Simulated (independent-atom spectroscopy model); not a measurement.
Calculated for a thin film: kinematic factor at the mean atomic weight, Rutherford cross section in the laboratory frame with L'Ecuyer screening, area = atoms × cross section. Energy loss, isotope splitting and nuclear resonances are left out, resolution is ideal, and atoms about as light as the ion give no peak. Conditions: 2.3 MeV ⁴He ions, scattering angle 170°.

Question: Which composition gives this spectrum?

| energy (keV) | relative intensity |
| --- | --- |
| 491 | 1.3 |
| 1923 | 26.5 |
| 2116 | 100.0 |

In this model the signal per atom, relative to the largest, is 0.00328 for the peak at 491, 0.265 for the peak at 1923, 1.00 for the peak at 2116.

A. Y₃B₆Os₈
B. YB₂Os
C. Y₂B₂Os
D. YB₄Os

Answer: D. Assignments: 491 B, 1923 Y, 2116 Os. Intensity over signal per atom gives B 1.3/0.00328 ≈ 400, Y 26.5/0.265 ≈ 100, Os 100.0/1.00 ≈ 100, in the ratio 4 : 1 : 1.
